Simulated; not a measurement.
SnO$_{2}$:
Space group P4₂/mnm (No. 136); a = b = 4.7599 Å, c = 3.2008 Å, α = β = γ = 90.00°

| atom | site | symmetry | x | y | z |
|---|---|---|---|---|---|
| Sn | 2a | m.mm | 0.0000 | 0.0000 | 0.0000 |
| O | 4f | m.2m | 0.3059 | 0.3059 | 0.0000 |

Relaxed at zero pressure with plane-wave PAW r²SCAN.

### Question
The volume is lowered by 3 % and shape and atoms relax at that volume. What pressure results, and how do the axes share the change?

### Answer
6.7 GPa; a -1.2 %, b -1.2 %, c -0.6 %; the energy rises by 7 meV/atom.

### Question
The gap sampled on the k-mesh is 1.77 eV before. And after?

### Answer
2.11 eV.

### Question
Give the new structure.

### Answer

Space group P4₂/mnm (No. 136); a = 4.701 Å, b = 4.701 Å, c = 3.183 Å, α = 90.00°, β = 90.00°, γ = 90.00°

```
atom  site  symmetry       x       y       z
----  ----  --------  ------  ------  ------
Sn      2a      m.mm  0.0000  0.0000  0.0000
O       4f      m.2m  0.3054  0.3054  0.0000
```

The phase is kept; no other phase was compared at this pressure.

Space group P4_2/mnm (rutile). The r²SCAN relaxation kept the symmetry of its start. Scalar-relativistic: spin–orbit coupling is off unless named, which matters more the heavier the elements.

Potentials: the later of the program's two PAW sets.
